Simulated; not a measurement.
**AcI2 in the fluorite structure**

Computed with an electronic-structure code (plane waves, PAW, 600 eV cutoff): PBEsol, scalar-relativistic, no spin polarisation, 8×8×8 k-mesh, Gaussian smearing of 0.05 eV. The datasets are the program's generated set soft_2.

```
Ac I
1.0
     0.00000    3.93167    3.93167
     3.93167    0.00000    3.93167
     3.93167    3.93167    0.00000
Ac I
1 2
Direct
  0.00000 0.00000 0.00000
  0.25000 0.25000 0.25000
  0.75000 0.75000 0.75000
```

The cell came from substitution into a structure type; whether the compound takes it is for experiment to say.

The cell has space group Fm-3m (read at 0.01 Å). In it the stress is 0.00, 0.00, 0.00, 0.00, 0.00, 0.00 GPa and the largest force component 0.000 eV/Å. Each change below starts from this cell, without further relaxation. Stress is in GPa, positive in compression, in the order xx, yy, zz, yz, xz, xy; energies are counted from the cell above and are free energies with the smearing's entropy, which match forces and stress in a metal.

What happens when atom 2 (I) is moved by 0.20 Å along z?

The energy changes by 62.9 meV per cell, and the force on it along the shift is -0.643 eV/Å (−F/u = 3.22 eV/Å²). Stress: 0.30, 0.30, 0.08, 0.00, 0.00, -1.42.
```tsv
atom	Fx (eV/Å)	Fy	Fz
Ac1	0.000	0.000	0.402
I2	0.000	0.000	-0.643
I3	0.000	0.000	0.241
```
In a harmonic crystal the energy would rise by −½F·u = ½ × 3.22 × 0.20² eV = 64.3 meV, which matches.

These numbers lack spin–orbit coupling. The cell is a metal with an odd number of electrons, and spin polarisation wasn't tried.

Timing: of two timed runs behind this (PBEsol single point; inputs of 3 atoms), the shorter took 28 s of wall time and the longer 42 s, on 4 threads (processor not recorded). The program was a development build.
